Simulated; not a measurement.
Consider the following.

NaF:
Space group Fm-3m (No. 225); a = 4.595 Å, b = 4.595 Å, c = 4.595 Å, α = 90.00°, β = 90.00°, γ = 90.00°

```csv
atom,site,symmetry,x,y,z
Na,4a,m-3m,0.0000,0.0000,0.0000
F,4b,m-3m,0.5000,0.5000,0.5000
```
(The calculation used a cell of 2 atoms; values per cell refer to that cell.)

This is the r²SCAN-relaxed structure.

Task: All from the unnamed program at the r²SCAN level (PAW), unless another level is named. Predict the static dielectric constant ε0 (ions relaxed, cell fixed).

Result: 4.66.

Task: Predict the electronic dielectric constant ε∞ (DFPT).

Result: 1.82.

Task: Next, the Bader charges?

Result: Na +0.89, F -0.89 e.

Task: Give the Born charges (a third of the trace).

Result: Na +1.00, F -1.00 e.

The cell was relaxed with r²SCAN under the symmetry of its start; phonons on a q-mesh show no instability.

Potentials: the later of the program's two PAW sets.
